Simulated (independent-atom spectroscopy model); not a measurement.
Calculated: specular X-ray reflectivity by Parratt recursion with Névot-Croce roughness and Henke factors; no beam divergence or background; θ is the grazing angle of incidence, not 2θ. Photon energy 8047.8 eV (λ = 1.5406 Å).

Q: A film of BN lies on InP (density 4.81 g/cm³, roughness 0.19 nm). What thickness, density and surface roughness give this curve?

(θ (°), log₁₀ R): (0.070, 0.00), (0.090, 0.00), (0.110, 0.00), (0.130, 0.00), (0.150, 0.00), (0.170, 0.00), (0.190, 0.00), (0.210, -0.02), (0.230, -0.11), (0.250, -0.08), (0.270, -0.29), (0.290, -0.27), (0.310, -0.56), (0.330, -1.32), (0.350, -1.51), (0.370, -1.24), (0.390, -1.37), (0.410, -1.93), (0.430, -2.70), (0.450, -1.97), (0.470, -1.80), (0.490, -2.02), (0.510, -2.73), (0.530, -3.05), (0.550, -2.35), (0.570, -2.22), (0.590, -2.45), (0.610, -3.21), (0.630, -3.38), (0.650, -2.69), (0.670, -2.56), (0.690, -2.77), (0.710, -3.48), (0.730, -3.76), (0.750, -3.01), (0.770, -2.85), (0.790, -3.02), (0.810, -3.64), (0.830, -4.17), (0.850, -3.32), (0.870, -3.10), (0.890, -3.22), (0.910, -3.74), (0.930, -4.54), (0.950, -3.63), (0.970, -3.34), (0.990, -3.40), (1.010, -3.81), (1.030, -4.74), (1.050, -3.96)

A: The curve was made with thickness 41.6 nm, density 2.04 g/cm³ and roughness 0.53 nm. In a fit the fringe spacing fixes the thickness, the fringe contrast the density (the film is lighter than the substrate, whose critical angle can dominate), and the decay at high angle the roughness. Three successive clear minima on this grid, from 0.83° to 1.03°, give λ/(2Δsin θ) ≈ 44 nm without a refraction correction.
